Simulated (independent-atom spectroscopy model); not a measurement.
Calculated: specular X-ray reflectivity by Parratt recursion with Névot-Croce roughness and Henke factors; no beam divergence or background; θ is the grazing angle of incidence, not 2θ. Photon energy 8047.8 eV (λ = 1.5406 Å).

**Question.** A film of Pt lies on SrTiO₃ (density 5.12 g/cm³, roughness 0.54 nm). What thickness, density and surface roughness give this curve?

```csv
θ (°),log₁₀ R
0.08,-0.01
0.11,-0.02
0.14,-0.02
0.17,-0.03
0.2,-0.04
0.23,-0.04
0.26,-0.05
0.29,-0.06
0.32,-0.07
0.35,-0.08
0.38,-0.09
0.41,-0.10
0.44,-0.12
0.47,-0.15
0.5,-0.20
0.53,-0.31
0.56,-0.55
0.59,-0.75
0.62,-1.06
0.65,-1.05
0.68,-1.33
0.71,-1.55
0.74,-1.39
0.77,-1.62
0.8,-2.04
0.83,-1.80
0.86,-1.76
0.89,-2.13
0.92,-2.46
0.95,-2.10
0.98,-2.08
1.01,-2.46
1.04,-2.87
1.07,-2.45
1.1,-2.36
1.13,-2.66
1.16,-3.26
1.19,-2.86
1.22,-2.63
1.25,-2.80
1.28,-3.41
1.31,-3.39
1.34,-2.96
1.37,-2.96
1.4,-3.37
1.43,-4.00
1.46,-3.41
1.49,-3.20
1.52,-3.38
1.55,-4.04
```

**Answer.** The curve was made with thickness 30.1 nm, density 18.49 g/cm³ and roughness 0.6 nm. In a fit the fringe spacing fixes the thickness, the fringe contrast, and the critical angle where the film's is the higher one, the density, and the decay at high angle the roughness. Three successive clear minima on this grid, from 1.16° to 1.43°, give λ/(2Δsin θ) ≈ 33 nm without a refraction correction.
